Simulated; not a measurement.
HgBr in space group I4/mmm (No. 139; Hg on 4e, Br on 4e), the unnamed program at the PBE level (PAW). The conduction-band minimum lies on the Γ–M line, 60 % of the way from Γ, with 2 equivalent valleys. Second derivatives d²E/dk² of the lowest band at one valley (eV·Å²), along Cartesian directions:

```
direction  d²E/dk²
---------  -------
[100]        6.080
[010]        6.080
[001]        48.46
[110]        6.080
[101]        27.30
[011]        27.23
```

Q: Find the principal effective masses, the density-of-states mass and the conductivity mass.

A: Off-diagonal terms follow from H_xy = H[110] − (H_xx + H_yy)/2, and m*/mₑ = 7.620 eV·Å² over each eigenvalue: 0.16, 1.3, 1.3. One valley's DOS mass (m₁m₂m₃)^(1/3) = 0.63, conductivity mass 3/(Σ 1/mᵢ) = 0.38 mₑ.

Q: What effective density of states Nc follows at 300 K for parabolic valleys?

A: Nc = 2.509e19 × 2 × (0.63)^(3/2) ≈ 2.5e19 cm⁻³.

The workflow started from an entry of the Crystallography Open Database (COD). Whether it is the stable phase at ambient conditions was not checked. The PBE relaxation kept the symmetry of its start; whether a distortion lowers the energy is not shown. The volume lies over 15 % above that of the usual cell of this phase: another minimum, or an error of the functional. A crystal of weakly bound molecules computed without a dispersion correction: the cell and the soft elastic constants depend strongly on that. Scalar-relativistic: spin–orbit coupling is off unless named, which matters more the heavier the elements.

Potentials: the later of the program's two PAW sets.

Edges and masses are those of Kohn–Sham bands, whose gap is no quasiparticle gap.
